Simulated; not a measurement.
ZrPb2O4: a first pass over candidate cells

Method: DFT PBE, scalar-relativistic, plane waves, PAW. The screen uses 420 eV, coarse Γ-centred meshes (up to 0.6 Å⁻¹ on the start cell), Gaussian smearing of 0.15 eV, tolerances of 0.08 eV/Å and 0.8 GPa and 16 steps at most, with the symmetry of each start kept. No spin polarisation. Energies are free energies per atom, good to about 0.1 eV/atom between metallic cells, end volumes are rough, and groups of ends are read at 0.1 Å.

The candidates are structure types from databases with the species swapped, cells proposed by chemical analogy and random cells on Wyckoff sites, with guessed sizes.

| # | made from | sites | V start (Å³/atom) |
| --- | --- | --- | --- |
| 1 | proposed by analogy (Cmce) | Zr 4a; Pb 8f; O 8e, 8f | 15.7 |
| 2 | random sites (P4/mmm) | Zr 1c; Pb 2g; O 4n | 19.5 |
| 3 | K2PdF4 cell (C2/m) | Zr 2a; Pb 4i; O 8j | 14.7 |
| 4 | Nd2CuO4 cell (I4/mmm) | Zr 2a; Pb 4e; O 4c, 4d | 14.7 |
| 5 | random sites (P4/mmm) | Zr 1c; Pb 2e; O 1d, 2h, 1b | 16.5 |
| 6 | proposed by analogy (Pbam) | Zr 2a; Pb 4h; O 4g, 4h | 15.6 |
| 7 | random sites (P-6m2) | Zr 1a; Pb 1f, 1c; O 2h, 2g | 19.3 |
| 8 | Na2H4Pt cell (I4/mmm) | Zr 2a; Pb 4d; O 8h | 17.6 |
| 9 | random sites (P6/mmm) | Zr 1a; Pb 2c; O 3g, 1b | 19.6 |
| 10 | random sites (Fmmm) | Zr 4b; Pb 8h; O 8d, 8f | 19.0 |
| 11 | proposed by analogy (I4mm) | Zr 2a; Pb 2a, 2a; O 2a, 4b, 2a | 15.8 |
| 12 | BaNi2P4 cell (Immm) | Zr 2a; Pb 4f; O 4h, 4j | 14.8 |
| 13 | random sites (P-6m2) | Zr 1e; Pb 1b, 1a; O 2h, 2i | 17.3 |
| 14 | random sites (Immm) | Zr 2d; Pb 4e; O 8l | 16.7 |
| 15 | random sites (C2/m) | Zr 2c; Pb 4g; O 2b, 2d, 4f | 16.1 |
| 16 | random sites (P-3m1) | Zr 1b; Pb 2d; O 2c, 2d | 19.3 |
| 17 | proposed by analogy (P-3m1) | Zr 1a; Pb 2d; O 2d, 2d | 16.0 |
| 18 | SrCu4As2 cell (R-3m) | Zr 3a; Pb 6c; O 6c, 6c | 15.2 |
| 19 | proposed by analogy (Fd-3m) | Zr 8a; Pb 16d; O 32e | 15.8 |
| 20 | random sites (Amm2) | Zr 2a; Pb 2a, 2b; O 8f | 18.9 |

**Question.** What does the screen give?

**Answer.** The lowest end has space group Pbam (No. 55) and 17.0 Å³/atom; only candidate 6 reaches it. The lowest start before relaxing, candidate 11, ends close behind. 2 other ends lie within 0.1 eV/atom of it, so the top isn't resolved yet.

| # | E start (eV/atom) | E end (eV/atom) | end group | V end (Å³/atom) | finished | same end as |
| --- | --- | --- | --- | --- | --- | --- |
| 6 | 0.08 | 0.00 | Pbam | 17.0 | yes | - |
| 1 | 0.09 | 0.03 | Cmce | 16.1 | yes | - |
| 11 | 0.08 | 0.05 | I4mm | 16.3 | yes | - |
| 19 | 0.69 | 0.13 | Fd-3m | 17.8 | yes | - |
| 18 | 2.29 | 0.14 | R-3m | 16.4 | stopped early | - |
| 17 | 0.60 | 0.26 | P-3m1 | 20.1 | yes | - |
| 3 | 0.71 | 0.36 | C2/m | 17.2 | yes | - |
| 4 | 0.69 | 0.40 | I4/mmm | 20.5 | yes | - |
| 20 | 2.68 | 0.46 | Amm2 | 20.0 | stopped early | - |
| 14 | 1.65 | 0.56 | I4/mmm | 18.1 | yes | - |
| 8 | 1.46 | 0.56 | I4/mmm | 18.2 | yes | 14 |
| 10 | 2.40 | 0.62 | I4/mmm | 15.6 | stopped early | - |
| 15 | 2.06 | 1.00 | C2/m | 13.6 | stopped early | - |
| 9 | 1.98 | 1.35 | P6/mmm | 17.8 | yes | - |
| 5 | 3.25 | 1.47 | P4/mmm | 29.0 | yes | - |
| 16 | 3.72 | 1.52 | P-3m1 | 16.0 | stopped early | - |
| 2 | 4.08 | 1.62 | P4/mmm | 24.8 | yes | - |
| 7 | 2.67 | 1.63 | P-6m2 | 19.7 | stopped early | - |
| 13 | 2.41 | 1.67 | P-6m2 | 19.2 | yes | - |
| 12 | 2.91 | 1.72 | Immm | 18.5 | stopped early | - |

Energies count from the lowest end; groups are read at 0.1 Å. Cells stopped early, at the step cap or the time limit, are upper bounds. Ends are matched loosely, so a merged end can be a slightly distorted copy, and ends listed apart can be strained forms of one structure.

These runs have no spin–orbit coupling, which can matter for Pb. The runs shown took about 13 CPU minutes on Intel(R) Xeon(R) Platinum 8488C (Sapphire Rapids), a shared host. Some types were kept out of the candidates beforehand, so the set may lack a known form.
